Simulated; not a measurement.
An input:

Input:
```yaml
crystal:
  lattice:
    - [1.5934847392, 0.9199988431, 7.6741564731]
    - [-1.5934847392, 0.9199988431, 7.6741564731]
    - [0.0, -1.8399976863, 7.6741564731]
  atoms:
    - { symbol: Mg, position: [0.0, 0.0, 0.0] }
    - { symbol: Mg, position: [0.2220215888, 0.2220215888, 0.2220215888] }
    - { symbol: Mg, position: [0.7779784112, 0.7779784112, 0.7779784112] }
kpoints:
  mp_grid: { grid: [15, 15, 15] }
hamiltonian:
  xc: r2scan
  dispersion: d4
  pseudopotentials: { kind: paw }
scf:
  occupations: { method: gaussian, width: 0.1 }
relax:
  f_tol: 0.01
  max_steps: 60
  cell: { stress_tol: 0.008 }
output: { eigenvalues: true }
```

**Question.** How many symmetry operations and irreducible k-points will the run report?

**Answer.** 12 operations, 344 of 3375 k-points.

**Question.** With a cutoff of 500 eV, how many plane waves at Γ?

**Answer.** 1725.

It took very roughly 100 core-seconds on shared server cores.

Space group R-3m (9R (Sm type)). The first step of the workflow began from a Materials Project structure, measured or hypothetical; the Crystallography Open Database copy checked does not list it. It is not the phase usual at ambient conditions (space group No. 194). The cell was relaxed with r²SCAN+D4 under the symmetry of its start; whether a distortion lowers the energy is not shown. The pairwise dispersion correction was not fitted to metals.

Potentials: the later of the program's two PAW sets.

The program is a plane-wave DFT code.
